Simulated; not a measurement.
Data:

B$_{2}$Ru:
```yaml
crystal:
  lattice:
    - [3.00598, 0.00000, 0.00000]
    - [-1.50299, 2.60326, 0.00000]
    - [0.00000, 0.00000, 3.23124]
  atoms:
    - { symbol: Ru, position: [0.00000, 0.00000, 0.00000] }
    - { symbol: B, position: [0.33333, 0.66667, 0.50000] }
    - { symbol: B, position: [0.66667, 0.33333, 0.50000] }
```

This is the PBEsol-relaxed structure. Tensor components refer to the Cartesian frame of this cell.

Q: All from plane-wave PAW PBEsol, unless another level is named. Predict the Hill bulk and shear moduli.

A: 309 and 67.5 GPa.

Q: What about the highest zone-centre frequency?

A: 95.7 meV.

Q: And the elastic constants (relaxed ions, GPa)?

A: C11 = 457, C12 = 276, C13 = 220, C33 = 441, C44 = 37.1.

Space group P6/mmm. The cell is a constructed one: a structure type filled with these elements; neither database checked (COD, Materials Project) lists it. COD files the formula under space group No. 59. Its standing as an ambient phase is unchecked. Symmetry was held in the PBEsol relaxation; its stability against distortions is not shown here. The run is not spin-polarised. As this level gives no gap, shear constants depend on the k-mesh and smearing (Fermi–Dirac, 0.1 eV here). On the denser mesh and wider smearing of the elastic run this cell carries a stress of 0.4 GPa.

Potentials: the earlier of the program's two PAW sets. The files were generated under PBE; for other functionals the program regenerates the frozen cores, and for LDA and PBEsol the local potential too.
